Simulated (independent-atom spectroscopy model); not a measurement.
Computed from tabulated neutron scattering lengths and cross sections; absorption goes as the wavelength, and magnetic scattering is left out. The tabulated length and coherent cross section of Ho come from different measurements.

Question: Work out the neutron scattering length density of Ho₂VFeO₆ (density 7.885 g/cm³).

Answer: With a formula mass of 532.7 g/mol there are N = 0.008914 formula units per Å³; 1 fm = 10⁻⁵ Å.

```
element  atoms  b (fm)  atoms × b
     Ho      2   8.440      16.88
      V      1  -0.443      -0.44
     Fe      1   9.450       9.45
      O      6   5.805      34.83
```

The sum is 60.72 fm, so ρ = NΣb = 5.41 × 10⁻⁶ Å⁻², and total reflection ends at q = 4√(πρ) = 0.0165 Å⁻¹.
